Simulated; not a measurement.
**ScTi3N: computed property card**

ScTi3N:
```
ScTi3N
1.0
    4.19688     0.00000     0.00000
    0.00000     4.19688     0.00000
    0.00000     0.00000     4.19688
Sc Ti N
1 3 1
Direct
  0.00000   0.00000   0.00000
  0.00000   0.50000   0.50000
  0.50000   0.00000   0.50000
  0.50000   0.50000   0.00000
  0.50000   0.50000   0.50000
```

Space group Pm-3m (No. 221), anti-perovskite; conventional cell a = b = c = 4.197 Å, α = β = γ = 90.00°.

Method: PBEsol (plane waves, PAW). The cell and atoms are relaxed at this level. Other levels are named where they apply.

**Cell and energy**

```json
{
 "volume_per_atom": "14.78 Å³",
 "density": "4.55 g/cm³",
 "Formation energy from the elements (no fitted shifts)": "-0.73 eV/atom"
}
```

**Electronic structure**

```json
{
 "electronic_character": "metallic (no gap)",
 "Density of states at the Fermi level": "1.2 states/eV per atom (mean over ±0.08 eV)"
}
```

**Magnetism**

```json
{
 "magnetic_order": "non-magnetic (starting moments vanished)"
}
```

**Mechanics**

```json
{
 "Bulk modulus (Birch–Murnaghan fit)": "146 GPa",
 "Pressure derivative B′": "3.8",
 "Elastic constants (relaxed ions, GPa)": "C11 = 216, C12 = 111, C44 = 80.1",
 "mechanical_stability": "stable (all eigenvalues of C positive)",
 "hill_bulk_and_shear_moduli": "146 and 67.6 GPa",
 "Young's modulus": "176 GPa",
 "Poisson's ratio": "0.30",
 "debye_temperature_from_the_elastic_constants": "522 K"
}
```

**Phonons**

```json
{
 "highest_zone_centre_frequency": "554 cm⁻¹",
 "zone_centre_stability": "no imaginary mode at Γ"
}
```

The start of the workflow was typed in or built on a structure type; neither database checked (COD, Materials Project) lists it. Whether it is the stable phase at ambient conditions was not checked. Symmetry was held in the PBEsol relaxation. The workflow began spin-polarised and lost its moments. As this level gives no gap, shear constants depend on the k-mesh and smearing (Fermi–Dirac, 0.1 eV here). As this level gives no gap, phonon frequencies hold no LO–TO term and depend on the k-mesh and smearing (Fermi–Dirac, 0.1 eV here). The references are the lowest solids computed at this level, not always the standard phases (solids in place of the gases).

Potentials: the earlier of the program's two PAW sets. The files were generated under PBE; for other functionals the program regenerates the frozen cores, and for LDA and PBEsol the local potential too.
